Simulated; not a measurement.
HgI2 in space group Cmc2_1 (No. 36; Hg on 4a, I on 4a, I on 4a) is relaxed with PBE (plane waves, PAW). What lattice parameters of the conventional cell result?

a = 5.408 Å, b = 7.573 Å, c = 14.470 Å.

Give the free coordinates with the occupied sites.

In one choice of origin and axes:

| atom | site | symmetry | x | y | z |
|---|---|---|---|---|---|
| Hg | 4a | m.. | 0.0000 | 0.3498 | 0.0007 |
| I | 4a | m.. | 0.0000 | 0.6012 | 0.1275 |
| I | 4a | m.. | 0.0000 | 0.0960 | 0.8751 |

Is it a metal or does it have a gap at this level?

A gap of 2.40 eV.

The workflow started from a Materials Project entry (that database holds measured and hypothetical structures alike); the Crystallography Open Database files this formula in space group No. 36, but the cells were not matched. Whether it is the stable phase at ambient conditions was not checked. The PBE relaxation kept the symmetry of its start; whether a distortion lowers the energy is not shown. The volume lies over 15 % above that of the usual cell of this phase: another minimum, or an error of the functional. A crystal of weakly bound molecules computed without a dispersion correction: the cell and the soft elastic constants depend strongly on that. Spin–orbit coupling is left out wherever it is not named.

Potentials: the later of the program's two PAW sets.
